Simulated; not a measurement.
MoS2 (R3m), relaxed and computed with several functionals (plane waves, PAW).

```tsv
functional	a (Å)	c (Å)	V (Å³/atom)	gap (eV)	ΔH_f (eV/atom)
LDA	3.126	17.974	16.90	0.70	-1.01
r²SCAN+D4	3.176	18.672	18.12	1.03	-1.00
PBE	3.185	22.321	21.79	1.45	-0.89
```

Weakly bound layers, chains or molecules computed without a dispersion correction, so cells and soft constants are ill determined: MoS2, R3m (Mo on 3a, S on 3a, S on 3a) with LDA; MoS2, R3m (Mo on 3a, S on 3a, S on 3a) with PBE. All cells were relaxed under the symmetry of their starts (and spin orders); stability against distortions was not tested throughout. Rows with no word on spin ran without spin polarisation. Spin–orbit coupling is left out wherever it is not named.

Potentials: the later of the program's two PAW sets.

The program is a plane-wave DFT code.

Formation energies count from the lowest solids of the elements computed at the same level, not from gases.
